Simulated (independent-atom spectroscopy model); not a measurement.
**LiF: photoelectron survey**

Material: LiF, density 2.64 g/cm³ (nominal value). Simulated survey. Each area is atoms × Dirac-Hartree-Slater cross section × dipole angular factor (unpolarised light) × TPP-2M mean free path, with flat transmission and tabulated elemental binding energies, so there are no chemical shifts. The TPP-2M gap parameter is 14.2 eV. At this photon energy non-dipole terms are ignored and TPP-2M is extrapolated. Listed are full shells bound by more than 14 eV, with kinetic energy above 150 eV and area above 1 % of the strongest (a doublet is listed only if both partners pass the cuts on binding and kinetic energy, and then whole if its stronger partner passes 1 %); Auger lines and the 2s levels of N, O and F are left out, and shallow levels are bands in real solids.

Input settings:

```yaml
task: "xps"
elements: ["Li", "F"]
counts: [1, 1]
density: 2.64   # g/cm^3
photon_energy: 9251.7   # eV
source_analyser_angle: 90   # deg
valence_electrons: 8
tpp_gap_parameter: 14.2   # eV
```

Conditions: photon energy 9251.7 eV, 90° between source and analyser.

Peaks as binding energy (eV) (assignment, relative intensity): 685.4 (F 1s, 100.0).

No peak is listed for Li: its lines are not excited, lie outside the range or fall under the cut.
